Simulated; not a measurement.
BaS2:
```xyz
6
Lattice="4.6766 2.3923 0.0000 -4.6766 2.3923 0.0000 -4.2980 0.0000 7.9909" Properties=species:S:1:pos:R:3 pbc="T T T"
Ba    -3.2235     4.1003     5.9932
Ba    -1.0745     0.6844     1.9977
S     -3.5678     1.6898     3.8268
S     -0.7302     3.0949     4.1641
S      1.4188     1.6898     0.1687
S     -5.7168     3.0949     7.8222
```

Relaxed with r²SCAN. Special points in fractions of this cell's reciprocal vectors: Γ (0.000, 0.000, 0.000); C (0.334, 0.334, 0.000); C2 (-0.334, 0.666, 0.000); Y2 (-0.500, 0.500, 0.000); M2 (-0.500, 0.500, 0.500); D (-0.293, 0.707, 0.500); D2 (0.293, 0.293, 0.500); A (0.000, 0.000, 0.500); L2 (0.000, 0.500, 0.500); V2 (0.000, 0.500, 0.000).

Problem. List the band energies nearest the valence-band maximum at these points for DFT-r²SCAN with PAW potentials.

Solution. In eV from the valence-band maximum; about four levels below and three above (degenerate sets whole), none deeper than 8.9 eV; points with the same levels are listed once.

| k | below | above |
|---|---|---|
| Γ | -0.99 -0.74 -0.33 -0.11 | 3.23 3.94 4.05 |
| C | -0.80 -0.66 -0.40 -0.25 | 2.77 2.81 4.15 |
| Y2 | -1.14 -0.78 -0.63 -0.42 | 1.95 2.15 4.06 |
| M2 | -0.85 -0.85 -0.39 -0.39 | 2.07 2.07 4.46 4.46 |
| D | -0.67 -0.67 -0.37 -0.37 | 3.08 3.08 4.88 4.88 |
| A | -0.63 -0.63 -0.46 -0.46 | 3.24 3.24 4.40 4.40 |
| L2 | -1.08 -0.55 -0.15 0.00 | 1.98 4.10 4.58 |
| V2 | -1.09 -0.43 -0.17 -0.06 | 2.03 3.79 4.57 |

Space group C2/c. The workflow started from a Materials Project entry (that database holds measured and hypothetical structures alike); the Crystallography Open Database files this formula in space group No. 15, but the cells were not matched. Whether it is the stable phase at ambient conditions was not checked. The cell was relaxed with r²SCAN under the symmetry of its start; whether a distortion lowers the energy is not shown. Scalar-relativistic: spin–orbit coupling is off unless named, which matters more the heavier the elements.

Potentials: the later of the program's two PAW sets.
